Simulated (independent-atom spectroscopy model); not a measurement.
Ion backscattering of Zn₃InAgS₅

Material: Zn₃InAgS₅, density 4.341 g/cm³ (from a DFT-relaxed cell). Simulated ion backscattering from a thin film (Rutherford cross sections with L'Ecuyer screening, mean atomic weights, no energy loss or resonances); ideal resolution, and atoms about as light as the ion give no peak.

Input settings:

```yaml
task: "rbs"
elements: ["Zn", "In", "Ag", "S"]
counts: [3, 1, 1, 5]
density: 4.341   # g/cm^3
ion: "He"
ion_energy: 2.0   # MeV
scattering_angle: 120   # deg
```

Conditions: 2 MeV ⁴He ions, scattering angle 120°.

```
energy (keV)  assignment  relative intensity  kinematic factor  cross section (b/sr)
        1372           S                46.9            0.6861                 0.578
        1664          Zn               100.0            0.8320                  2.05
        1789          Ag                81.7            0.8946                  5.04
        1801          In                88.8            0.9007                  5.47
```
